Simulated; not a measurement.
Given:

BaO:
```cif
data_Ba4O4
_chemical_formula_sum 'Ba4 O4'
_space_group_name_H-M_alt 'Fm-3m'
_space_group_IT_number 225
_space_group_name_Hall '-F 4 2 3'
_cell_length_a 5.57364
_cell_length_b 5.57364
_cell_length_c 5.57364
_cell_angle_alpha 90.000
_cell_angle_beta 90.000
_cell_angle_gamma 90.000
loop_
_atom_site_label
_atom_site_type_symbol
_atom_site_symmetry_multiplicity
_atom_site_Wyckoff_symbol
_atom_site_fract_x
_atom_site_fract_y
_atom_site_fract_z
_atom_site_occupancy
Ba1 Ba 4 a 0.00000 0.00000 0.00000 1
O1 O 4 b 0.50000 0.50000 0.50000 1
```
(The calculation used a cell of 2 atoms; values per cell refer to that cell.)

This is the PBE-relaxed structure.

### Question
All from PBE in a plane-wave PAW code, unless another level is named. Estimate the formation energy from the elements (no fitted shifts).

### Answer
-2.51 eV/atom.

### Question
Next, the band gap?

### Answer
2.10 eV (direct).

### Question
Give the valence-band maximum.

### Answer
at X.

The PBE relaxation kept the symmetry of its start. The references are the lowest solids computed at this level, not always the standard phases (solids in place of the gases). Spin–orbit coupling is left out wherever it is not named.

Potentials: the later of the program's two PAW sets.
